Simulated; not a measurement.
SiF4 on the (001) surface of C, space group R-3m (No. 166), as a single layer (top face towards +c; held atoms: 1), two molecules per 84.2 Å². 

```xyz
42
Lattice="9.8602 0.0000 0.0000 -4.9301 8.5392 0.0000 0.0000 0.0000 20.4294" Properties=species:S:1:pos:R:3 pbc="T T T"
C     2.4650    2.8464    8.0000
C     1.2325    4.9812    8.0000
C     0.0000    7.1160    8.0000
C     3.6976    0.7116    8.0000
C     4.9301    2.8464    8.0000
C     3.6976    4.9812    8.0000
C     2.4650    7.1160    8.0000
C     6.1626    0.7116    8.0000
C     7.3951    2.8464    8.0000
C     6.1626    4.9812    8.0000
C     4.9301    7.1160    8.0000
C     8.6277    0.7116    8.0000
C     0.0000    2.8464    8.0000
C    -1.2325    4.9812    8.0000
C    -2.4650    7.1160    8.0000
C     1.2325    0.7116    8.0000
C     2.4650    1.4232    8.0016
C     1.2325    3.5580    8.0016
C     0.0000    5.6928    8.0016
C    -1.2325    7.8276    8.0016
C     4.9301    1.4232    8.0016
C     3.6976    3.5580    8.0016
C     2.4650    5.6928    8.0016
C     1.2325    7.8276    8.0016
C     7.3951    1.4232    8.0016
C     6.1626    3.5580    8.0016
C     4.9301    5.6928    8.0016
C     3.6976    7.8276    8.0016
C     0.0000    1.4232    8.0016
C    -1.2325    3.5580    8.0016
C    -2.4650    5.6928    8.0016
C    -3.6976    7.8276    8.0016
Si    6.8049    0.6500   11.2622
F     6.4573    2.1802   11.2124
F     8.0114    0.3558   10.3016
F     5.5566   -0.1854   10.8054
F     7.1944    0.2493   12.7294
Si    9.2771    4.9475   11.2622
F     8.9651    6.4853   11.2124
F    10.4765    4.6254   10.3016
F     8.0097    4.1413   10.8054
F     9.6572    4.5378   12.7294
```

Method: DFT PBE+D3(BJ), scalar-relativistic, plane waves, PAW. Settings: cutoff 420 eV, Γ-centred mesh 2×2×1 on the computed 42-atom cell, Gaussian smearing of 0.05 eV; no spin polarisation. A dipole correction removes the field between periodic images along c.

E_ads is per molecule, from the clean relaxed slab and the free relaxed molecule; negative means bound; no zero-point or thermal terms, forces under 0.04 eV/Å, and the free molecule is spin-polarised where open-shell. Heights count from the highest slab atom.

Question: How strongly does it adsorb?

Answer: -0.25 eV.

Question: Does the molecule survive, and how close does it come to the surface?

Answer: It stays whole. Its lowest atom lies 3.12 Å over the highest slab atom; shortest contacts F–C 3.20 Å.

Question: How does the dipole along +c change?

Answer: The dipole changes by -0.029 e·Å a cell.

Each end is the local minimum that its start leads to.

Wall times, where recorded: PBE+D3(BJ) single point (3 runs, 10 to 42 atoms), 5.7 to 19 s each on 4 threads; PBE+D3(BJ) cell relaxation (2 atoms), 23 s on one thread; PBE+D3(BJ) relaxation (5 runs, 5 to 42 atoms), 4.2 s to 10 min each on 1 to 4 threads. They ran on various AMD EPYC and Intel Xeon processors (where recorded). Launch command of the longest: `dft run input.yaml --threads 4 --pin off --max-ram 10240MiB --backend cpu --events-out ev --progress --plain --runs-dir out`. This isn't a like-for-like benchmark. Some hosts were shared with other jobs. The program was a development build.
